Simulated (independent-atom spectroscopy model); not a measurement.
## X-ray reflectivity of WS₂ / Si

Simulated: specular X-ray reflectivity by Parratt recursion with Névot-Croce roughness and Henke factors; no beam divergence or background; θ is the grazing angle of incidence, not 2θ. Photon energy 6930.3 eV; layers from the top.

```csv
layer,density (g/cm³),thickness (nm),roughness of its top (nm)
WS₂,7.27,6.08,0.47
Si,2.33,substrate,0.18
```

| θ (°) | log₁₀ R |
| --- | --- |
| 0.1 | -0.02 |
| 0.15 | -0.03 |
| 0.2 | -0.05 |
| 0.25 | -0.08 |
| 0.3 | -0.25 |
| 0.35 | -0.39 |
| 0.4 | -0.53 |
| 0.45 | -0.68 |
| 0.5 | -0.84 |
| 0.55 | -1.02 |
| 0.6 | -1.22 |
| 0.65 | -1.44 |
| 0.7 | -1.69 |
| 0.75 | -1.98 |
| 0.8 | -2.31 |
| 0.85 | -2.73 |
| 0.9 | -3.25 |
| 0.95 | -3.62 |
| 1 | -3.39 |
| 1.05 | -3.12 |
| 1.1 | -2.96 |
| 1.15 | -2.88 |
| 1.2 | -2.85 |
| 1.25 | -2.86 |
| 1.3 | -2.90 |
| 1.35 | -2.98 |
| 1.4 | -3.08 |
| 1.45 | -3.22 |
| 1.5 | -3.40 |
| 1.55 | -3.62 |
| 1.6 | -3.92 |
| 1.65 | -4.33 |
| 1.7 | -5.04 |
| 1.75 | -5.99 |
| 1.8 | -4.90 |
| 1.85 | -4.46 |
| 1.9 | -4.23 |
| 1.95 | -4.09 |
| 2 | -4.02 |
| 2.05 | -3.99 |
| 2.1 | -4.00 |
| 2.15 | -4.04 |
| 2.2 | -4.12 |
| 2.25 | -4.22 |
| 2.3 | -4.36 |
| 2.35 | -4.53 |
| 2.4 | -4.76 |
| 2.45 | -5.06 |
| 2.5 | -5.46 |
| 2.55 | -5.86 |

The reflectivity stays below one half from 0.35° on. Away from its ends the grid shows 2 minima deeper than 0.02 in log₁₀ R, and log₁₀ R is -5.9 at 2.55°.
